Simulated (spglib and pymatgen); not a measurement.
Film: MgCO3, R-3c, hexagonal axes (No. 167), a = b = 4.6359 Å, c = 14.9269 Å, α = β = 90.00°, γ = 120.00°.

Substrate: SrTiO3, Pm-3m (No. 221), a = b = c = 3.9127 Å, α = β = γ = 90.00°; face (110).

Problem. How well do low-index faces of MgCO3 match SrTiO3 (110)? Give a small common cell within about 3 % in length and 1 % in angle.

Solution. Several could match; the one computed here: lattice matching after Zur and McGill, cells up to 250 Å², about 3 % in length and 1 % in angle, strain as put on the film; geometry alone, chemistry at the interface ignored.

```json
[
 {"film face": "(001)", "film meshes": "7", "substrate meshes": "6", "area (Å²)": "129.9", "side 1 (Å)": "7.83", "side 2 (Å)": "17.06", "angle (°)": "76.7", "strain 1 (%)": "-2.5", "strain 2 (%)": "+2.0"},
 {"film face": "(100)", "film meshes": "none", "substrate meshes": "–", "area (Å²)": "–", "side 1 (Å)": "–", "side 2 (Å)": "–", "angle (°)": "–", "strain 1 (%)": "–", "strain 2 (%)": "–"},
 {"film face": "(110)", "film meshes": "6", "substrate meshes": "11", "area (Å²)": "238.2", "side 1 (Å)": "5.53", "side 2 (Å)": "43.04", "angle (°)": "90.0", "strain 1 (%)": "-2.1", "strain 2 (%)": "+1.4"},
 {"film face": "(012)", "film meshes": "5", "substrate meshes": "6", "area (Å²)": "129.9", "side 1 (Å)": "5.53", "side 2 (Å)": "23.48", "angle (°)": "90.0", "strain 1 (%)": "-2.1", "strain 2 (%)": "+1.3"}
]
```

SrTiO3: Structure: Materials Project mp-5229, relaxed with DFT.

Structure: Materials Project mp-5348, relaxed with DFT. (spglib and pymatgen; tolerance 0.01 Å.)
